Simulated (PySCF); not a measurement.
# What different calculations give for CH3Zn+ (SMILES [CH3][Zn+])

```
quantity                         value                     level  conditions
--------------------------  ----------  ------------------------  ----------
highest occupied level       -15.52 eV  M06-2X/def2-TZVPD, PySCF         [1]
highest occupied level       -13.91 eV     PBE/def2-TZVPD, PySCF         [1]
highest occupied level       -14.77 eV    PBE0/def2-TZVPD, PySCF         [2]
highest occupied level       -14.03 eV  r2SCAN/def2-TZVPD, PySCF         [2]
mean static polarisability  35.0 bohr³  M06-2X/def2-TZVPD, PySCF         [1]
mean static polarisability  34.7 bohr³     PBE/def2-TZVPD, PySCF         [1]
mean static polarisability  34.1 bohr³    PBE0/def2-TZVPD, PySCF         [2]
mean static polarisability  34.7 bohr³  r2SCAN/def2-TZVPD, PySCF         [2]
orbital gap                    6.79 eV  M06-2X/def2-TZVPD, PySCF         [1]
orbital gap                    3.65 eV     PBE/def2-TZVPD, PySCF         [1]
orbital gap                    5.49 eV    PBE0/def2-TZVPD, PySCF         [2]
orbital gap                    4.05 eV  r2SCAN/def2-TZVPD, PySCF         [2]
```

[1] gas phase, geometry B3LYP-D3(BJ)/def2-TZVP. [2] gas phase, geometry r2SCAN-D4/def2-TZVP.

Each value carries the errors of the level beside it; levels differ from row to row.
